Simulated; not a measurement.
## How far is this TiSi3W from the hull?

Level of theory: DFT PBE, scalar-relativistic, plane waves, PAW. Settings: cutoff 420 eV, Γ-centred meshes spaced at most about 0.3 Å⁻¹, and about 0.25 Å⁻¹ or finer for metals (2π included), Gaussian smearing. Spin is collinear in cells that carry moments; the others ran without spin or lost their moments.

Formation energies are uncorrected and refer to the elements' standard structures at the same level.

These are static total energies at zero pressure. Spin–orbit coupling, which can matter for W, is left out. Another magnetic order may lie lower.

The competitors are the elements and 12 reference phases of this chemical system (from databases or known types, among them Si2W, Si2W3, Si3W5, SiW, Ti2Si6W, Ti3Si, Ti5Si, Ti5Si3), relaxed at the same level; other known phases may be missing.

The candidate was reached from: Y3AlC type (Pm-3m).

```cif
data_structure
_symmetry_space_group_name_H-M 'Pm-3m'
_symmetry_Int_Tables_number 221
_cell_length_a 4.7133
_cell_length_b 4.7133
_cell_length_c 4.7133
_cell_angle_alpha 90.000
_cell_angle_beta 90.000
_cell_angle_gamma 90.000
_cell_volume 104.70
loop_
_atom_site_label
_atom_site_type_symbol
_atom_site_symmetry_multiplicity
_atom_site_Wyckoff_symbol
_atom_site_fract_x
_atom_site_fract_y
_atom_site_fract_z
_atom_site_occupancy
Ti1 Ti 1 a 0.00000 0.00000 0.00000 1
Si1 Si 3 c 0.00000 0.50000 0.50000 1
W1 W 1 b 0.50000 0.50000 0.50000 1
```

The lowest competing mixture at this composition:

| phase | space group | source | share of atoms | ΔE_f (eV/atom) |
| --- | --- | --- | --- | --- |
| TiSi | Pnma (No. 62) | Materials Project | 0.4000 | -0.774 |
| Si2W | I4/mmm (No. 139) | Materials Project | 0.6000 | -0.339 |

Problem. What are the hull's energy here, the candidate's formation energy and its margin?

Solution. The hull lies at -0.513 eV/atom, the weighted sum of the last column. The candidate has 0.809 eV/atom, which is 1.32 eV/atom above it. The candidate matches no cell in the subsets of the Crystallography Open Database and the Materials Project at hand. The margin is far too high for a likely synthesis. It has the antiperovskite type. It carries parallel moments up to 1.8 μB.
